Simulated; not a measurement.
LaFePO single point

The input, for the program (plane waves, PAW):

```yaml
crystal:
  lattice:
    - [4.01295156, 4.01295156, 0.0]
    - [0.0, 4.01295156, 8.69242644]
    - [4.01295156, 0.0, 8.69242644]
  atoms:
    - { symbol: La, position: [0.17923, 0.07077, 0.07077], spin: 0.0 }
    - { symbol: La, position: [0.67923, 0.57077, 0.57077], spin: 0.0 }
    - { symbol: La, position: [0.32077, 0.42923, 0.42923], spin: 0.0 }
    - { symbol: La, position: [0.82077, 0.92923, 0.92923], spin: 0.0 }
    - { symbol: Fe, position: [0.25, 0.0, 0.5], spin: 4.0 }
    - { symbol: Fe, position: [0.75, 0.5, 0.0], spin: -4.0 }
    - { symbol: Fe, position: [0.25, 0.5, 0.0], spin: 4.0 }
    - { symbol: Fe, position: [0.75, 0.0, 0.5], spin: -4.0 }
    - { symbol: P, position: [0.4244, 0.8256, 0.8256], spin: 0.0 }
    - { symbol: P, position: [0.9244, 0.3256, 0.3256], spin: 0.0 }
    - { symbol: P, position: [0.0756, 0.6744, 0.6744], spin: 0.0 }
    - { symbol: P, position: [0.5756, 0.1744, 0.1744], spin: 0.0 }
    - { symbol: O, position: [0.0, 0.25, 0.75], spin: 0.0 }
    - { symbol: O, position: [0.5, 0.75, 0.25], spin: 0.0 }
    - { symbol: O, position: [0.0, 0.75, 0.25], spin: 0.0 }
    - { symbol: O, position: [0.5, 0.25, 0.75], spin: 0.0 }
  symmetry: { detect: false, time_reversal: true }
kpoints:
  mp_grid: { grid: [4, 4, 4], shift: [0, 0, 0] }
magnetization:
  spin_polarized: true
scf:
  occupations: { method: fermi_dirac }
  lower_state_search: "off"
  max_iter: 200
hamiltonian:
  pseudopotentials: { kind: paw }
  xc: pbe
  hubbard: { projectors: atomic, sites: [{ species: Fe, l: d, u_eff: 6.2 }] }
basis:
  ecutwfc: 420
  fft_grid_basis: typed
output:
  forces: true
  stress: true
  eigenvalues: true
  bader: true
  populations: true
  elf: true
  write_potential: true
  volumetric_format: npy
  dos:
    e_range: [-12, 8]
    de: 0.05
    projected: { site_lists: { Fe: [Fe], La: [La], O: [O], P: [P] } }
checkpoint:
  read: saved_state
```

The run starts from an earlier solution of this cell. Magnetic state (reached from a saved solution, and it need not be the lowest): Fe5 up, Fe6 down, Fe7 up, Fe8 down.

Parts of the output:

```
Pseudopotentials: kind: paw
Pseudopotential: La, paw, valence charge 11, recommended cutoff 420 eV (normal), La.paw
Pseudopotential: Fe, paw, valence charge 16, recommended cutoff 420 eV (normal), Fe.paw
Pseudopotential: P, paw, valence charge 5, recommended cutoff 420 eV (normal), P.paw
Pseudopotential: O, paw, valence charge 6, recommended cutoff 420 eV (normal), O.paw
Functional definition: PBE
  exchange = pbe_x(kappa = kappa, mu = beta*pi^2/3)
  correlation = pbe_c(beta = beta)
Crystal: 16 atoms, lattice volume = 279.962 Å³
Basis set: ecut = 420 eV, 5437 PW (Γ), exchange–correlation on 80×128×128 points (8 copies of the dense FFT grid, shifted against one another)
Bands: 101, of which v1, the nominal top of the filled ones, is band 76 counted from 1 (75 counted from 0)
Symmetry: 1 space group operations
k-points: 36 of 64 (time reversal used)
Initial density: read from a saved state, or passed on in memory by an earlier SCF of this step, an earlier step, the calling program or the single point that the run made first
Starting moments: Σ|m| = 16 μB on 4 of 16 sites; this step starts from the density that it was given
Functional: x = pbe(κ = 0.804, μ = 0.2195), c = pbe(β = 0.0667)
SCF iter   1: F=—  Δρ=1.03e-2  dr2=3.92e-2  dr2_m=1.53e-1  M=0.000 μB ∫|m|=13.171 μB
SCF iter   2: F=—  Δρ=4.89e-3  dr2=1.77e-2  dr2_m=1.05e-3  M=-0.000 μB ∫|m|=13.144 μB
SCF iter   3: F=—  Δρ=1.44e-3  dr2=2.83e-3  dr2_m=1.17e-4  M=0.000 μB ∫|m|=13.151 μB
SCF iter   4: F=—  Δρ=3.26e-4  dr2=1.22e-3  dr2_m=1.09e-5  M=-0.000 μB ∫|m|=13.156 μB
SCF iter   5: F=—  Δρ=1.27e-4  dr2=8.71e-4  dr2_m=1.00e-6  M=0.000 μB ∫|m|=13.158 μB
SCF iter   6: F=—  Δρ=1.01e-4  dr2=6.87e-4  dr2_m=7.38e-7  M=-0.000 μB ∫|m|=13.158 μB
SCF iter   7: F=—  Δρ=3.87e-5  dr2=1.96e-4  dr2_m=1.88e-8  M=0.000 μB ∫|m|=13.159 μB
SCF iter   8: F=—  Δρ=6.27e-5  dr2=4.03e-5  dr2_m=9.39e-7  M=-0.000 μB ∫|m|=13.157 μB
SCF iter   9: F=—  Δρ=2.51e-5  dr2=7.22e-6  dr2_m=5.67e-7  M=0.000 μB ∫|m|=13.157 μB
SCF iter  10: F=—  Δρ=1.24e-5  dr2=1.80e-6  dr2_m=5.30e-8  M=-0.000 μB ∫|m|=13.157 μB
SCF iter  11: F=—  Δρ=9.32e-6  dr2=7.00e-7  dr2_m=3.55e-9  M=0.000 μB ∫|m|=13.157 μB
SCF iter  12: F=-48222.5817 eV  Δρ=3.03e-6  dr2=8.37e-8  dr2_m=3.39e-9  M=-0.000 μB ∫|m|=13.157 μB
Magnetization:  0.0000 μB (76.0000 up, 76.0000 down)
Absolute magnetization: 13.1629 μB (∫|ρ↑−ρ↓|, with the PAW one-centre terms)
Spin contamination: 6.6788 ħ² per cell (⟨S²⟩ above its minimum at these occupations)
Per-site moments (μB) at R_I (Å): [(6.689e-7, 0.9709), (-6.754e-7, 0.9709), (6.773e-7, 0.9709), (-6.701e-7, 0.9709), (2.8836, 0.9894), (-2.8836, 0.9894), (2.8836, 0.9894), (-2.8836, 0.9894), (-1.253e-5, 0.9894), (1.288e-5, 0.9894), (-1.254e-5, 0.9894), (1.289e-5, 0.9894), (-0.0023, 0.9709), (0.0023, 0.9709), (0.0023, 0.9709), (-0.0023, 0.9709)]
Free energy (F): -48222.5817 eV
Harris-Foulkes:  -48222.5817 eV  (|F-HF|=2.07e-8)
Internal energy: -48222.5249 eV  (E = F + TS)
E sigma→0 (E₀):  -48222.5533 eV
Entropy (-TS):   -0.0569 eV (-3.554 meV/atom)
Fermi energy:    11.4377 eV
--- Per-component energies (eV) ---
  E_band       = -1335.2196
  E_kinetic    = 3148.3739
  E_local      = -16641.3733  (includes V_loc(G=0)·N_el)
  E_nonlocal   = 1624.8419
  E_hartree    = 7037.0980
  E_xc         = -1569.5561
  E_vxc        = -1816.0531  (∫ρ·V_xc dr)
  E_hubbard    = 7.8066  (on-site DFT+U / exact-exchange correction)
  E_vhub       = -69.9004  (the Hubbard potential's part of the band-sum identity)
  E_paw        = -30063.1386  (= ΣΔE_a)
  E_vpaw       = -1655.2978  (= ΣTr[D̂ρ^β])
  E_aug_tail   = 0.0134  (compensation charges beyond the density's cutoff)
  E_ewald      = -11766.5906
  E_smearing   = -0.0569  (= −TS)
--- Forces (eV/Å), atoms counted from 1 ---
  atom   1  La     0.0000     0.0000     0.3801
  atom   2  La     0.0000     0.0000     0.3801
  atom   3  La     0.0000     0.0000    -0.3801
  atom   4  La     0.0000     0.0000    -0.3801
  atom   5  Fe     0.0001     0.0000    -0.4174
  atom   6  Fe     0.0001     0.0000    -0.4174
  atom   7  Fe    -0.0001     0.0000     0.4174
  atom   8  Fe    -0.0001     0.0000     0.4174
  atom   9  P      0.0000     0.0000     0.5021
  atom  10  P      0.0000     0.0000     0.5021
  atom  11  P      0.0000     0.0000    -0.5021
  atom  12  P      0.0000     0.0000    -0.5021
  atom  13  O      0.0000     0.0000    -0.0640
  atom  14  O      0.0000     0.0000    -0.0640
  atom  15  O      0.0000     0.0000     0.0640
  atom  16  O      0.0000     0.0000     0.0640
--- Stress (GPa, compression-positive) ---
        4.7325       1.1582       0.0003
        1.1583       7.2160       0.0002
        0.0003       0.0002       3.1372
  P = ⅓ Tr σ = 5.0286 GPa (50.286 kbar)
--- Bader charges: 16 sites ---
  site symbol  charge [e]  shift [e]    m [muB]
     0     La      1.9339     0.0004     0.0000
     1     La      1.9339     0.0004     0.0000
     2     La      1.9338     0.0004     0.0000
     3     La      1.9339     0.0004     0.0000
     4     Fe      0.5096     0.0041     3.0386
     5     Fe      0.5096     0.0041    -3.0386
     6     Fe      0.5095     0.0041     3.0386
     7     Fe      0.5096     0.0041    -3.0386
     8      P     -1.1531     0.0041     0.0000
     9      P     -1.1531     0.0041     0.0000
    10      P     -1.1531     0.0041     0.0000
    11      P     -1.1531     0.0041     0.0000
    12      O     -1.2903     0.0004    -0.0045
    13      O     -1.2903     0.0004     0.0045
    14      O     -1.2903     0.0004     0.0045
    15      O     -1.2903     0.0004    -0.0045
```

Absolute energies hang on the potentials; compare differences alone.

Origin: a known structure type with other elements, at an estimated volume, so it need not be a known compound.

Cost: the run behind this (16 atoms in its input) took 5.7 min of wall time on 2 threads (processor not recorded). The program was a development build.
